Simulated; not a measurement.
**Calculated with an electronic-structure code: LaGa3Pd2, settings compared**

Launch command:

```bash
dft run input.yaml --threads 1 --pin off --max-ram 2560MiB --backend cpu --events-out ev --progress --plain --runs-dir out
```

Input:

```yaml
crystal:
  lattice:
    - [5.40412088, 0.0, 0.0]
    - [-2.70206044, 4.68010706, 0.0]
    - [0.0, 0.0, 4.2445989]
  atoms:
    - { symbol: Ga, position: [0.5, 0.0, 0.5] }
    - { symbol: Ga, position: [0.5, 0.5, 0.5] }
    - { symbol: Ga, position: [0.0, 0.5, 0.5] }
    - { symbol: La, position: [0.0, 0.0, 0.0] }
    - { symbol: Pd, position: [0.3333, 0.6667, 0.0] }
    - { symbol: Pd, position: [0.6666, 0.3333, 0.0] }
  symmetry: { tolerance: 0.0003 }
kpoints:
  mp_grid: { grid: [4, 4, 4], shift: [0, 0, 0] }
magnetization:
  spin_polarized: false
scf:
  occupations: { method: fermi_dirac, width: 0.0322 }
hamiltonian:
  pseudopotentials: { kind: paw }
  xc: r2scan
basis:
  ecutwfc: 500
output:
  forces: true
  stress: true
  eigenvalues: true
relax:
  max_steps: 40
  cell: {}
```

Origin of the cell: a database entry, scaled a little.

Output of this run (shortened):

```
SCF iter   1: F=—  HF=-31611.472517 eV  Δρ=1.33e-2  dr2=3.15e-1  dr2_τ=3.06e-2
SCF iter   2: F=—  HF=-31611.527443 eV  Δρ=6.10e-3  dr2=7.59e-2  dr2_τ=2.40e-3  defer=34
SCF iter   3: F=—  HF=-31611.517348 eV  Δρ=3.03e-3  dr2=2.47e-2  dr2_τ=3.22e-4  defer=35
SCF iter   4: F=—  HF=-31611.513530 eV  Δρ=8.83e-4  dr2=1.19e-3  dr2_τ=3.70e-5  defer=37
SCF iter   5: F=—  HF=-31611.513631 eV  Δρ=4.46e-4  dr2=3.22e-4  dr2_τ=1.86e-5  defer=37
SCF iter   6: F=—  HF=-31611.513595 eV  Δρ=2.21e-4  dr2=9.06e-5  dr2_τ=4.51e-6  defer=37
SCF iter   7: F=—  HF=-31611.513610 eV  Δρ=6.44e-5  dr2=9.24e-6  dr2_τ=5.82e-7  defer=36
SCF iter   8: F=—  HF=-31611.513609 eV  Δρ=1.94e-5  dr2=4.93e-7  dr2_τ=7.20e-9  defer=36
SCF iter   9: F=-31611.513610 eV  HF=-31611.513610 eV  Δρ=4.87e-6  dr2=4.35e-8  dr2_τ=1.38e-9
relax step   1: F+E_penalty+E_count = -31611.513610 eV  Δ(F+E_penalty+E_count) = +0.000e0 eV  max|allowed force component| = 7.132e-17 eV/Å  Δτ_max = 0.0000 Å  P = +3.373 GPa  Ω = 107.354 Å³ […]
relax step   2: F+E_penalty+E_count = -31611.540541 eV  Δ(F+E_penalty+E_count) = -2.693e-2 eV  max|allowed force component| = 3.855e-18 eV/Å  Δτ_max = 0.0000 Å  P = -1.281 GPa  Ω = 111.554 Å³ […]
relax step   3: F+E_penalty+E_count = -31611.548759 eV  Δ(F+E_penalty+E_count) = -8.218e-3 eV  max|allowed force component| = 1.850e-17 eV/Å  Δτ_max = 0.0000 Å  P = -0.167 GPa  Ω = 110.369 Å³ […]
relax step   4: F+E_penalty+E_count = -31611.550545 eV  Δ(F+E_penalty+E_count) = -1.787e-3 eV  max|allowed force component| = 1.106e-16 eV/Å  Δτ_max = 0.0000 Å  P = +0.140 GPa  Ω = 109.999 Å³ […]
relax step   5: F+E_penalty+E_count = -31611.550557 eV  Δ(F+E_penalty+E_count) = -1.129e-5 eV  max|allowed force component| = 6.939e-18 eV/Å  Δτ_max = 0.0000 Å  P = +0.029 GPa  Ω = 110.097 Å³ […]
relax step   6: F+E_penalty+E_count = -31611.552811 eV  Δ(F+E_penalty+E_count) = -2.254e-3 eV  max|allowed force component| = 6.939e-18 eV/Å  Δτ_max = 0.0000 Å  P = +0.039 GPa  Ω = 110.097 Å³  stress off target by 5.21e-2 GPa […]
relax step   7: F+E_penalty+E_count = -31611.552790 eV  Δ(F+E_penalty+E_count) = +2.071e-5 eV  max|allowed force component| = 8.211e-17 eV/Å  Δτ_max = 0.0000 Å  P = +0.002 GPa  Ω = 110.132 Å³ […]
relax step   8: F+E_penalty+E_count = -31611.552802 eV  Δ(F+E_penalty+E_count) = -1.132e-5 eV  max|allowed force component| = 8.211e-17 eV/Å  Δτ_max = 0.0000 Å  P = +0.002 GPa  Ω = 110.132 Å³  stress off target by 1.81e-3 GPa […]
SCF 8 converged in 5 iterations: F = -31611.552802 eV  dr2 = 3.65e-12
basis re-selected at this cell: Δ(F+E_penalty+E_count) = -1.132e-5 eV, ΔP = +0.000 GPa vs the last step (what re-selecting the basis moved, of the pressure what is left beyond the Pulay corre […]
SCF converged after 5 iterations
Free energy (F): -31611.552802 eV
Harris-Foulkes:  -31611.552802 eV  (|F-HF|=1.09e-11)
Internal energy: -31611.526783 eV  (E = F + TS)
E sigma→0 (E₀):  -31611.539792 eV
Entropy (-TS):   -0.026019 eV (-4.336 meV/atom)
Fermi energy:    14.161308 eV
--- Per-component energies (eV) ---
  E_band       = -492.622363
  E_kinetic    = 1571.626878
  E_local      = -10685.695602  (includes V_loc(G=0)·N_el)
  E_nonlocal   = 1805.851223
  E_hartree    = 4801.306850
  E_xc         = -642.616350
  E_vxc        = -809.884747  (∫ρ·V_xc dr)
  E_paw        = -18991.563163  (= ΣΔE_a)
  E_vpaw       = -2030.313681  (= ΣTr[D̂ρ^β])
  E_aug_tail   = 0.000095  (compensation charges beyond the density's cutoff)
  E_vtau       = 53.179893  (kinetic-family band-sum trace: ∫τ·v_τ [+ j·A + Jᵃ·Aᵃ] dr)
  E_ewald      = -9467.641843
  E_core_change = -2.794870  (= ΣΔE_core)
  E_smearing   = -0.026019  (= −TS)
  Σ components = -31611.552802   (vs F -31611.552802, Δ=0.00e0)
--- Forces (eV/Å), atoms counted from 1 ---
  atom   1  Ga     0.000000    -0.000000     0.000000
  atom   2  Ga     0.000000     0.000000     0.000000
  atom   3  Ga    -0.000000     0.000000     0.000000
  atom   4  La     0.000000     0.000000     0.000000
  atom   5  Pd     0.000000    -0.000000     0.000000
  atom   6  Pd     0.000000     0.000000    -0.000000
  max |Σ_I F_I| component: 4.63e-18 eV/Å
--- Stress (GPa, compression-positive) ---
        0.001694       0.000000       0.000000
        0.000000       0.001694      -0.000000
        0.000000      -0.000000       0.001809
  P = ⅓ Tr σ = 0.0017 GPa (0.017 kbar)
--- Relaxed structure (6 steps of the walk, 6 accepted, 2 SCFs on fresh bases) ---
  F+E_penalty+E_count = -31611.552802 eV   max|allowed force component| = 8.211e-17 eV/Å   (the final SCF, on the basis selected at the relaxed cell)
  cell:  # Å, volume = 110.1319 Å³
    - [5.413393, 0.0, 0.0]
    - [-2.706696, 4.688136, 2.085e-18]
    - [0.0, 1.891e-18, 4.339536]
  atoms:
    - { symbol: Ga, position: [0.5, 0.0, 0.500000] }
    - { symbol: Ga, position: [0.5, 0.5, 0.500000] }
    - { symbol: Ga, position: [-1.008e-19, 0.5, 0.500000] }
    - { symbol: La, position: [-5.393e-18, 0.0, 0.0] }
    - { symbol: Pd, position: [0.333333, 0.666667, 0.0] }
    - { symbol: Pd, position: [0.666667, 0.333333, 0.0] }
```

The same input was run again with these changes:

1. `basis.ecutwfc` 500 → "44.1 Ry"
2. `relax.f_tol` default → 0.05; `relax.max_displacement` default → 0.1; `kpoints.mp_grid.shift` [0, 0, 0] → [0.5, 0.5, 0.5]; `basis.ecutwfc` 500 → "44.1 Ry"
3. `hamiltonian.dispersion` default → d4; typed moments: none
4. `scf.occupations` { method: fermi_dirac, width: 0.0322 } → { method: fixed }; `scf.max_iter` default → 80

```json
{"run": "base", "end": "converged", "SCF iterations": "55", "volume (Å³/atom)": "18.36", "max force component (eV/Å)": "0.000", "gap on mesh (eV)": "none", "moment (μB)": "–", "ΔE(σ→0) (meV/atom)": "0"}
{"run": "1", "end": "converged", "SCF iterations": "43", "volume (Å³/atom)": "18.35", "max force component (eV/Å)": "0.000", "gap on mesh (eV)": "none", "moment (μB)": "–", "ΔE(σ→0) (meV/atom)": "-1.96"}
{"run": "2", "end": "converged", "SCF iterations": "36", "volume (Å³/atom)": "18.34", "max force component (eV/Å)": "0.008", "gap on mesh (eV)": "none", "moment (μB)": "–", "ΔE(σ→0) (meV/atom)": "-62.46"}
{"run": "3", "end": "converged", "SCF iterations": "44", "volume (Å³/atom)": "18.16", "max force component (eV/Å)": "0.000", "gap on mesh (eV)": "none", "moment (μB)": "–", "ΔE(σ→0) (meV/atom)": "–"}
{"run": "4", "end": "converged", "SCF iterations": "38", "volume (Å³/atom)": "18.40", "max force component (eV/Å)": "0.000", "gap on mesh (eV)": "none", "moment (μB)": "–", "ΔE(σ→0) (meV/atom)": "49.86"}
```

Energies are compared only where functional, datasets, charge and starting cell are the same.

Not properties of the system: run 4 (fixed occupations whatever the gap).

Caveats of the base run: no spin-orbit coupling, though heavy elements are present; the k mesh is coarse if the cell is a metal; the relaxation held the start's symmetry, so the end may be a saddle point.

Run 2: the k mesh keeps only part of the crystal's symmetry.

The base run took 92 s on 1 thread of Arm Neoverse V1, on a shared host, peak memory 0.66 GiB, from the program's own first density.
